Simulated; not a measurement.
As:
```
As
1.0
    0.00000     3.00101     3.00101
    3.00101     0.00000     3.00101
    3.00101     3.00101     0.00000
As
2
Direct
  0.00000   0.00000   0.00000
  0.25000   0.25000   0.25000
```

Relaxed with PBEsol. Special points in fractions of this cell's reciprocal vectors: Γ (0.000, 0.000, 0.000); X (0.500, 0.000, 0.500); U (0.625, 0.250, 0.625); K (0.375, 0.375, 0.750); L (0.500, 0.500, 0.500); W (0.500, 0.250, 0.750).

List the band energies nearest the Fermi level at these points for plane-wave PAW PBEsol.

In eV from the Fermi level; about four levels below and three above (degenerate sets whole), none deeper than 8.9 eV; points with the same levels are listed once.

```
k                    below                above
-  -----------------------  -------------------
Γ  -5.70 -2.14 -2.14 -2.14       0.65 0.65 0.65
X  -4.25 -4.25 -0.70 -0.70  5.34 5.34 7.70 7.70
U        -4.99 -3.94 -0.59       1.55 3.92 4.20
L        -3.12 -3.12 -2.69       1.91 1.91 5.11
W              -4.70 -4.70  1.17 1.17 3.08 3.08
```

Space group Fd-3m (diamond). The start of the workflow was typed in or built on a structure type; neither database checked (COD, Materials Project) lists it. It is not the phase usual at ambient conditions (space group No. 166). The cell was relaxed with PBEsol under the symmetry of its start. At this level the phase is mechanically unstable. Spin–orbit coupling is left out wherever it is not named.

Potentials: the earlier of the program's two PAW sets. The files were generated under PBE; for other functionals the program regenerates the frozen cores, and for LDA and PBEsol the local potential too.
